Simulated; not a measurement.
AlOs (CsCl type)

```
CELL_PARAMETERS angstrom
      5.94593     0.00000     0.00000
      2.97296     2.97296     0.00000
      0.00000     0.00000     2.97296
ATOMIC_POSITIONS crystal
  Al 0.00000 0.00000 0.00000
  Al 0.50000 0.00000 0.00000
  Os 0.00000 0.50000 0.50000
  Os 0.50000 0.50000 0.50000
```

A phonon eigenvector at M = (0.5, 0.5, 0.0) is frozen into this cell: atom i moves by Q times the vector below, so Q is the largest atomic displacement, in Å. The cell is held. It is one choice among 2 degenerate patterns. (q is in reciprocal vectors of the primitive cell; the cell shown is doubled to hold the pattern.)

| atom | x | y | z |
|---|---|---|---|
| Al1 | 0.000 | 1.000 | 0.000 |
| Al2 | 0.000 | -1.000 | 0.000 |
| Os3 | -0.154 | 0.000 | 0.000 |
| Os4 | 0.154 | 0.000 | 0.000 |

All values below come from LDA (plane waves to 420 eV, PAW, scalar-relativistic). k mesh 16×16×16 (Γ-centred), Fermi-Dirac smearing 0.05 eV. The energy includes the smearing's −TS. With partly filled bands, energies and forces of such displacements shift with the k mesh and the smearing. AlOs is run without spin polarisation. AlOs was relaxed with its symmetry unable to fall. Spin-orbit coupling is left out, though Os is heavy. This structure of AlOs comes from the Materials Project and wasn't matched to a measured cell, so whether it has been observed is unchecked. ΔE is measured from the undisplaced structure. The last digit holds for this mesh only.

| Q (Å) | ΔE (meV/cell) |
|---|---|
| -0.180 | 523.1 |
| -0.150 | 359.0 |
| -0.120 | 227.6 |
| -0.090 | 127.1 |
| -0.060 | withheld |
| -0.030 | 14.0 |
| 0.000 | 0.0 |
| 0.030 | 14.0 |
| 0.060 | withheld |
| 0.090 | 127.1 |
| 0.120 | 227.6 |
| 0.150 | 359.0 |
| 0.180 | 523.1 |

### Question
Fit an even polynomial form (powers 2, 4) to the given rows and predict ΔE at Q = 0.060.

### Answer
Least squares on the 11 given rows: ΔE = (15530)·Q² + (18860)·Q⁴, in meV/cell with Q in Å; root-mean-square residual 0.07 meV/cell. At 0.060 the fit gives 56.2 meV/cell; the calculation gives 56.2 meV/cell, the same to the digits shown. The quadratic term alone would give 55.9 meV/cell.

(A displaced cell: forces are minus the slopes of the energy, force constants its curvatures, and phonons follow from these.)
